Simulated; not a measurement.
Values for one crystal, relaxed and computed with PBEsol (plane waves, PAW); other levels are named.

```yaml
volume_per_atom: 27.56 Å³
electronic_character: metallic (no gap)
Pressure derivative B′: 5.5
mechanical_stability: unstable (C has a negative eigenvalue)
Gap with spin–orbit coupling: none (metallic)
Density of states at the Fermi level: 0.33 states/eV per atom (mean over ±0.08 eV)
Bulk modulus (Birch–Murnaghan fit): 41.5 GPa
```

Problem. Which compound is it?
(A) Zn, diamond
(B) Ag, diamond
(C) V, diamond
(D) Rh, diamond

Solution. B, Ag, diamond

Space group Fd-3m (diamond). The start of the workflow was typed in or built on a structure type; neither database checked (COD, Materials Project) lists it. It is not the phase usual at ambient conditions (space group No. 225). The cell was relaxed with PBEsol under the symmetry of its start. No spin polarisation was allowed. Scalar-relativistic: spin–orbit coupling is off unless named, which matters more the heavier the elements.

Potentials: the earlier of the program's two PAW sets. The files were generated under PBE; for other functionals the program regenerates the frozen cores, and for LDA and PBEsol the local potential too.
